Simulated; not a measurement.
Li2Se (anti-fluorite), relaxed with PBE (plane waves, PAW): a = b = c = 6.006 Å, α = β = γ = 90.00°.

- gap (eV): 2.98
- ΔH_f (eV/atom): -1.27
- B₀ by P(V) fit (GPa): 33.7
- electron conductivity mass (mₑ): 0.38

The same phase is relaxed and computed with r²SCAN in the same code. What are the cell and these values now?

a = 5.985 Å, b = 5.985 Å, c = 5.985 Å, α = 90.00°, β = 90.00°, γ = 90.00°.

gap (eV): 3.48
ΔH_f (eV/atom): -1.43
B₀ by P(V) fit (GPa): 35.3
electron conductivity mass (mₑ): 0.37

All cells were relaxed under the symmetry of their starts (and spin orders); stability against distortions was not tested throughout. Scalar-relativistic: spin–orbit coupling is off unless named, which matters more the heavier the elements.

Potentials: the later of the program's two PAW sets.

The program is a plane-wave DFT code.

Formation energies count from the lowest solids of the elements computed at the same level, not from gases.
